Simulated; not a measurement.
## LaPb₃: stiffness from a series of strains

```yaml
crystal:
  lattice:
    - [4.90600, 0.00000, 0.00000]
    - [0.00000, 4.90600, 0.00000]
    - [0.00000, 0.00000, 4.90600]
  atoms:
    - { symbol: La, position: [0.00000, 0.00000, 0.00000] }
    - { symbol: Pb, position: [0.00000, 0.50000, 0.50000] }
    - { symbol: Pb, position: [0.50000, 0.00000, 0.50000] }
    - { symbol: Pb, position: [0.50000, 0.50000, 0.00000] }
```

Atom numbers follow the list: La1, Pb2, Pb3, Pb4.

Conventional cell: a = 4.906 Å, b = 4.906 Å, c = 4.906 Å, α = 90.00°, β = 90.00°, γ = 90.00°. La (atom 1) is surrounded by 12 Pb at 3.47 Å. Pb (atom 2) is surrounded by 4 La at 3.47 Å and 8 Pb at 3.47 Å.

The cell is COD entry 1538830, as deposited and not checked against the literature; nothing was relaxed.

No spin–orbit coupling, which matters for the heavy atoms here.

Method: DFT, PBEsol, all-electron LAPW, scalar-relativistic.

The runs use a Γ-centred 7×7×7 k mesh, Fermi–Dirac smearing of 0.05 eV, basis error target 1 meV/atom, no spin polarisation.

The strain is applied along the Cartesian axes of the cell as listed (the other components stay zero). Fractional coordinates are held (clamped ions).

σ is the change of stress from the unstrained cell, whose pressure is -0.82 GPa (positive in compression); in σ tension is positive, so slopes are stress–strain coefficients at that pressure. In a metal the k mesh adds noise.

Only quantities that a quadratic follows smoothly over the whole series are listed; rougher ones are left out.

| εzz | σzz (GPa) | σxx (GPa) |
| --- | --- | --- |
| -0.0200 | -1.81 | -0.76 |
| -0.0100 | -0.88 | -0.37 |
| 0.0000 | 0.00 | 0.00 |
| 0.0200 | 1.58 | 0.66 |

Task: Fit the series and read off the stiffness at zero strain.

Result: Least-squares fits y = p0 + p1 x + p2 x² to the rows give σzz (GPa): p1 = 84.8, p2 = -280; σxx (GPa): p1 = 35.5, p2 = -120. So C11 = 85 GPa and C12 = 36 GPa, which gives B = (C11 + 2 C12)/3 = 52 GPa.

Task: One run, at εzz = 0.0100, is withheld. Predict its row.

Result: The fits give 0.82, 0.34; the run gave 0.82, 0.34.

Time and hardware: 5 timed runs behind this (inputs of 4 atoms) took 47 s to 1.7 min of wall time each (median 49 s), on one thread of Arm Neoverse V1 or Intel Xeon 6975P-C (Granite Rapids). Launch command: `dft run input.yaml --threads 1 --pin off --max-ram 4096MiB --backend cpu --events-out ev --progress --plain --runs-dir out`. The hosts were shared, and the program was a development build.
